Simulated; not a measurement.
When a metal or semiconductor film converts to its nitride, the product takes more or less room than the layer it consumed. Under 1 the scale is porous; far over 2 it tends to buckle or spall.

The yardstick is TiN. A film 5 nm thick converts fully, free to grow only along its normal.

Levels of theory: volume per atom: r²SCAN, relaxed cell; the element's atomic volume: r²SCAN, the element in its room-temperature structure; ΔH_f: r²SCAN, 0 K, against the elements in the same set-up, no fitted corrections.

Model phases, started by placing the elements on a structure type or from a typed cell, with no claim that they are known: 4H-AlN. Runs started from generated or typed cells of the structure named: ZrN; TiN. Whether these are the forms stable at ambient conditions was not checked: W3N4 (Pm-3m, cP7). Spin–orbit coupling is left out unless named. No other phase of the formula is at hand at the same level beside W3N4 (Pm-3m, cP7). ΔH_f counts from the lowest computed solid of each element, oxygen or nitrogen as a molecular crystal: Al (Fm-3m), N (Pa-3), Ti (P6/mmm), W (Im-3m), Zr (P6_3/mmc).

| crystal | V (Å³/atom) | atoms per host atom | V of the element (Å³/atom) | ΔH_f (eV/atom) |
|---|---|---|---|---|
| 4H-AlN | 10.42 | 2.000 | 15.90 | −1.611 |
| ZrN (rock salt) | 12.06 | 2.000 | 23.51 | −1.935 |
| W3N4 (Pm-3m, cP7) | 10.54 | 2.333 | 15.90 | −0.119 |
| TiN (rock salt), reference | 9.48 | 2.000 | 17.31 | −1.934 |

Model: volume per host atom = V × atoms per host atom; ratio = product volume per host atom/element's volume; thickness = start × ratio.

Q: Compute product volume per host atom, Pilling–Bedworth ratio and final thickness for W3N4 (Pm-3m, cP7), showing the steps.

A: 
product volume per host atom: 10.54 × 2.333 = 24.590 Å³; Pilling–Bedworth ratio: 24.590/15.90 = 1.547; final thickness: 5 × 1.547 = 7.7 nm.

Q: Rank all rows by Pilling–Bedworth ratio, lowest first.

A: The same steps for every row:

| crystal | product volume per host atom (Å³) | Pilling–Bedworth ratio | final thickness (nm) |
|---|---|---|---|
| 4H-AlN | 20.840 | 1.311 | 6.6 |
| ZrN (rock salt) | 24.120 | 1.026 | 5.1 |
| W3N4 (Pm-3m, cP7) | 24.590 | 1.547 | 7.7 |
| TiN (rock salt), reference | 18.960 | 1.095 | 5.5 |

By Pilling–Bedworth ratio (lowest first): ZrN (1.026 ± 0.034), TiN (1.095 ± 0.036), 4H-AlN (1.311 ± 0.043), W3N4 (Pm-3m, cP7) (1.547 ± 0.051). The ± follows from allowances picked for this note (volume per atom 1 %, element's atomic volume 1 %, 3 % for the model), carried to first order and added in quadrature; ≈ joins neighbours closer than their two ± added in quadrature.

Under 1: none. From 1 to 2: 4H-AlN, ZrN, W3N4 (Pm-3m, cP7), TiN. Over 2: none.

Grown layers are often amorphous and less dense than these crystals (thermal SiO2 exceeds the quartz figure). Phases over 50 meV/atom above the lowest one at hand were not drawn (by r²SCAN where it compared them, else by the largest value; a layered or molecular lowest phase counts only with a dispersion term); other phases could lie lower still. Each row is the phase named, which need not be the stable one under ambient conditions. The rows are a sample and no shortlist: familiar crystals first, some related and some not, whatever their agreement with measurement; tables with many equal figures were not kept. Limits of the draw: ΔH_f under −0.1 eV/atom, no layered crystals; for ΔH_f, runs without a dispersion term and no Mn. Ti's lowest computed cell is the ω phase (P6/mmm), not its usual hcp one, which gives the volume in the table. As a rule kept out of such tables: 4f compounds, open-shell compounds run without a Hubbard term, cells found unstable in the tests at hand, cells close to a higher symmetry, and runs set to a pressure or over 12 % in volume from the crystal's fullest run.
